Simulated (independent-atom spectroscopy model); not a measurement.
## X-ray reflectivity of MgF₂ / La₂O₃ / B₄C / Si

Calculated: specular X-ray reflectivity by Parratt recursion with Névot-Croce roughness and Henke factors; no beam divergence or background; θ is the grazing angle of incidence, not 2θ. Photon energy 8047.8 eV; layers from the top.

```tsv
layer	density (g/cm³)	thickness (nm)	roughness of its top (nm)
MgF₂	2.98	37.1	0.76
La₂O₃	6.28	25.5	0.6
B₄C	2.46	8.44	0.44
Si	2.33	substrate	0.75
```

```tsv
θ (°)	log₁₀ R
0.06	0.00
0.07	0.00
0.08	0.00
0.09	0.00
0.1	0.00
0.11	0.00
0.12	0.00
0.13	-0.01
0.14	-0.01
0.15	-0.01
0.16	-0.01
0.17	-0.01
0.18	-0.01
0.19	-0.01
0.2	-0.01
0.21	-0.01
0.22	-0.02
0.23	-0.02
0.24	-0.03
0.25	-0.06
0.26	-0.24
0.27	-0.55
0.28	-0.19
0.29	-0.18
0.3	-0.28
0.31	-0.57
0.32	-0.83
0.33	-0.65
0.34	-0.58
0.35	-0.67
0.36	-0.90
0.37	-1.23
0.38	-1.56
0.39	-2.02
0.4	-2.11
0.41	-1.56
0.42	-1.28
0.43	-1.22
0.44	-1.33
0.45	-1.60
```

The reflectivity stays below one half from 0.31° on. Away from its ends the grid shows 3 minima deeper than 0.02 in log₁₀ R, and log₁₀ R is -1.6 at 0.45°.
